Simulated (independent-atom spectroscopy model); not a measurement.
**CdAg₂GeS₄: photoelectron survey**

Material: CdAg₂GeS₄, density 4.826 g/cm³ (from a DFT-relaxed cell). Simulated survey. Each area is atoms × Dirac-Hartree-Slater cross section × dipole angular factor (unpolarised light) × TPP-2M mean free path, with flat transmission and tabulated elemental binding energies, so there are no chemical shifts. The TPP-2M gap parameter is set to 0, which shortens the paths if the solid is an insulator. At this photon energy non-dipole terms are ignored and TPP-2M is extrapolated. Listed are full shells bound by more than 14 eV, with kinetic energy above 150 eV and area above 1 % of the strongest (a doublet is listed only if both partners pass the cuts on binding and kinetic energy, and then whole if its stronger partner passes 1 %); Auger lines and the 2s levels of N, O and F are left out, and shallow levels are bands in real solids.

Conditions: photon energy 9251.7 eV, 60° between source and analyser.

```
binding energy (eV)  assignment  relative intensity
               58.3    Ag 4p3/2                 3.7
               63.7    Ag 4p1/2                 2.1
               63.9       Cd 4p                 3.3
               97.0       Ag 4s                 4.1
              109.8       Cd 4s                 2.2
              120.8    Ge 3p3/2                 1.5
              124.9    Ge 3p1/2                0.83
              180.1       Ge 3s                 3.0
              230.9        S 2s                 6.6
              368.3    Ag 3d5/2                 4.0
              374.0    Ag 3d3/2                 2.9
              405.2    Cd 3d5/2                 2.3
              411.9    Cd 3d3/2                 1.7
              573.0    Ag 3p3/2                21.6
              603.8    Ag 3p1/2                12.4
              618.4    Cd 3p3/2                11.9
              652.6    Cd 3p1/2                 6.8
              719.0       Ag 3s                20.2
              772.0       Cd 3s                10.7
             1217.0    Ge 2p3/2                10.0
             1248.1    Ge 2p1/2                 5.5
             1414.6       Ge 2s                17.3
             2472.0        S 1s                77.6
             3351.0    Ag 2p3/2               100.0
             3524.0    Ag 2p1/2                56.5
             3538.0    Cd 2p3/2                53.5
             3727.0    Cd 2p1/2                30.2
             3806.0       Ag 2s                71.7
             4018.0       Cd 2s                36.4
```

Q: How do the shares of the listed intensity compare with the atomic fractions?

A: Ag: 51.5 % of the intensity, 25.0 % of the atoms; Cd: 27.4 % of the intensity, 12.5 % of the atoms; S: 14.5 % of the intensity, 50.0 % of the atoms; Ge: 6.6 % of the intensity, 12.5 % of the atoms. Subshell cross sections and mean free paths differ from peak to peak.
